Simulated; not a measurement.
Here is the system:

CaCl$_{2}$:
```
CaCl2
1.0
    6.25089     0.00000     0.00000
    0.00000     6.48751     0.00000
    0.00000     0.00000     4.15601
Ca Cl
2 4
Direct
  0.50000   0.50000   0.50000
  0.00000   0.00000   0.00000
  0.77271   0.16785   0.50000
  0.22729   0.83215   0.50000
  0.27271   0.33215   0.00000
  0.72729   0.66785   0.00000
```

This is the r²SCAN-relaxed structure.

Q: All from r²SCAN (plane waves, PAW), unless another level is named. Estimate the formation energy from the elements (no fitted shifts).

A: -2.67 eV/atom.

Q: And the weight of the conduction-edge state by species (Voronoi cells)?

A: Ca 64 %, Cl 36 %.

Q: And the valence-band maximum?

A: at Γ.

Space group Pnnm. The first step of the workflow began from a Materials Project structure, measured or hypothetical; the Crystallography Open Database files this formula in space group No. 58, but the cells were not matched. Whether it is the stable phase at ambient conditions was not checked. The cell was relaxed with r²SCAN under the symmetry of its start; its stability against distortions is not shown here. The references are the lowest solids computed at this level, not always the standard phases (solids in place of the gases).

Potentials: the later of the program's two PAW sets.
